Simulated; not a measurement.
## Two inputs for MoS₂

Cell: a structure deposited in the COD, taken as it stands.

```xyz
6
Lattice="3.1690 0.0000 0.0000 -1.5845 2.7444 0.0000 0.0000 0.0000 12.3240" Properties=species:S:1:pos:R:3 pbc="T T T"
Mo    0.0000    1.8296    3.0810
Mo    1.5845    0.9148    9.2430
S     0.0000    1.8296    7.6779
S     1.5845    0.9148    1.5159
S     0.0000    1.8296   10.8081
S     1.5845    0.9148    4.6461
```

Atoms are numbered from 1 in the order listed; like atoms form one site, named after its first atom.

Reference run. Computed with an electronic-structure code: DFT, PBE, plane waves and PAW, scalar-relativistic, collinear spin, 420 eV cutoff, Γ-centred 11×11×3 k-points, Fermi–Dirac smearing 0.02 eV. Start moments as typed (μB): 2 on each Mo, none on the rest.

Problem. The input is changed as follows: `scf.occupations.method`: fermi_dirac → cold; `scf.occupations.width`: 0.02 → 0.01; `scf.convergence.dr2_threshold`: not typed → 1e-08. What happens to V_zz (10²¹ V/m²) and η?

Solution. 

```
site  atom  V_zz reference  η reference  V_zz changed  η changed
  Mo     1           -7.53         0.00         -7.53       0.00
   S     3           -5.24         0.00         -5.24       0.00
```

All printed values agree. The gap of 0.9 eV is far wider than the smearing, so the levels stay full or empty whatever the smearing's form; with a small gap this would fail. SCF iterations: 10 and 12. New warnings: stability check not made, stress scf threshold loose.

On the reference run: Without spin–orbit coupling (the program notes it for Mo) the gradients can shift by some per cent, and by up to a factor of two, as the program warns. The start moments die out, and the run ends without spin.

Run times: of two timed runs behind this (inputs of 6 atoms), the shorter took 3 s of wall time and the longer 3.4 s, on 4 threads of AMD EPYC 9R45 (Zen 5). Launch command: `dft run input.yaml --threads 4 --pin off --max-ram 10240MiB --backend cpu --events-out ev --progress --plain --runs-dir out`. The hosts were shared with other jobs. The program was a development build.
